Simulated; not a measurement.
Two-dimensional PtSe2, first-principles data

PtSe2:
```
CELL_PARAMETERS angstrom
      5.66025     0.00000     0.00000
      0.00000     5.84100     0.00000
      0.00000     0.00000    29.00000
ATOMIC_POSITIONS crystal
  Pt 0.00000 0.00000 0.50000
  Pt 0.50000 0.50000 0.50000
  Se 0.11047 0.37928 0.47394
  Se 0.88953 0.62072 0.52606
  Se 0.38953 0.87928 0.47394
  Se 0.61047 0.12072 0.52606
```
The layer is periodic in x and y and isolated along z.

Method: plane-wave PAW r²SCAN+D4. Lattice and atoms are relaxed at this level; other levels are named.

Structure:

```json
{
 "In-plane lattice": "a = 5.660 Å, b = 5.841 Å",
 "distance_between_the_outermost_nuclei": "1.51 Å"
}
```

Electronic structure:

```json
{
  "band_gap": "1.84 eV (indirect)",
  "valence_band_maximum": "on the Γ–X line, 82 % of the way from Γ",
  "conduction_band_minimum": "on the Y–Γ line, 38 % of the way from Y",
  "Ionisation potential (Kohn–Sham)": "5.68 eV",
  "Electron affinity (Kohn–Sham)": "3.83 eV",
  "Electron effective mass, in the valley on the Y–Γ line, 38 % of the way from Y": "1.3 along x, 0.43 along y (mₑ)",
  "Hole effective mass, in the valley on the Γ–X line, 82 % of the way from Γ": "0.53 along x, 1.1 along y (mₑ)",
  "Electron effective mass with spin–orbit coupling, in the valley on the Y–Γ line, 39 % of the way from Y": "1.2 along x, 0.44 along y (mₑ)",
  "Hole effective mass with spin–orbit coupling, in the valley on the Γ–X line, 82 % of the way from Γ": "0.58 along x, 1.3 along y (mₑ)",
  "Gap with spin–orbit coupling": "1.78 eV"
}
```

Charges:

```json
{
  "bader_charges": "Pt +0.02, Se -0.01 e"
}
```

Space group P2_1/c (puckered pentagonal (PdSe2)-type). The layer was typed in or built on a layer type; whether it exists free-standing was not checked. The r²SCAN+D4 relaxation kept the symmetry of its start; its stability against distortions is not shown here. The run is not spin-polarised. Spin–orbit coupling is left out wherever it is not named.

Potentials: the later of the program's two PAW sets.
